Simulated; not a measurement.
The relaxed structure here is a generated cell of BAs: the first start was made by placing the elements on the sites of a structure type, and the end was not matched to a known phase here, so it may be hypothetical. Known forms of BAs include space group No. 216.

The end point of a relaxation of BAs. Computed with PBEsol (plane waves to 420 eV, PAW, scalar-relativistic).

```
CELL_PARAMETERS angstrom
      2.89762     0.00000     0.00000
      0.00000     2.89762     0.00000
      0.00000     0.00000     2.89762
ATOMIC_POSITIONS crystal
  B  0.00000 0.00000 0.00000
  As 0.50000 0.50000 0.50000
```

Q: Determine the symmetry and give the standard cell with its independent sites.

A: Space group Pm-3m (No. 221); a = 2.898 Å, b = 2.898 Å, c = 2.898 Å, α = 90.00°, β = 90.00°, γ = 90.00°

| atom | site | symmetry | x | y | z |
|---|---|---|---|---|---|
| B | 1a | m-3m | 0.0000 | 0.0000 | 0.0000 |
| As | 1b | m-3m | 0.5000 | 0.5000 | 0.5000 |

This is the CsCl type.

Q: Give the shortest distances between elements (the closest pairs, up to four, under 3.6 Å).

A: As–B 2.51 Å; B–B 2.90 Å; As–As 2.90 Å.

| Property | Value |
|---|---|
| Volume per atom | 12.16 Å³ |
| Band gap | zero (metallic) |
| Density of states at the Fermi level | about 0.33 states/eV/atom (0.05 eV Fermi–Dirac broadening, 16×16×16 k-mesh) |

No spin polarisation in the result.

The run could not lose the symmetry of its start, so the end can be a saddle point.

All atoms sit on sites fixed by symmetry, so only the cell could relax.
